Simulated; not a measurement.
Q: Each is relaxed and computed with r²SCAN in a plane-wave PAW code. Which is the only metal?
A. Re2B, P4/nmm (Re on 2a, Re on 2c, B on 2c)
B. BaCuSF, P4/nmm (Ba on 2c, Cu on 2b, S on 2c, F on 2a)
C. BAs, P6_422 (B on 3c, As on 3d)
D. BP, zinc blende

A: A, Re2B, P4/nmm (Re on 2a, Re on 2c, B on 2c). Re2B: metal; BP: gap 1.41 eV (indirect); BaCuSF: gap 1.85 eV (direct); BAs: gap 0.67 eV (indirect). Constructed cells (a structure type filled with these elements, in neither database checked): Re2B, P4/nmm (Re on 2a, Re on 2c, B on 2c). Typed or built starts, not in the databases checked: BAs, P6_422 (B on 3c, As on 3d). Not the usual ambient phase: BAs, P6_422 (B on 3c, As on 3d). Standing as an ambient phase not checked: BaCuSF, P4/nmm (Ba on 2c, Cu on 2b, S on 2c, F on 2a). All cells were relaxed under the symmetry of their starts (and spin orders); stability against distortions was not tested throughout. Rows with no word on spin ran without spin polarisation. Spin–orbit coupling is left out wherever it is not named.

Potentials: the earlier of the program's two PAW sets. The files were generated under PBE; for other functionals the program regenerates the frozen cores, and for LDA and PBEsol the local potential too.
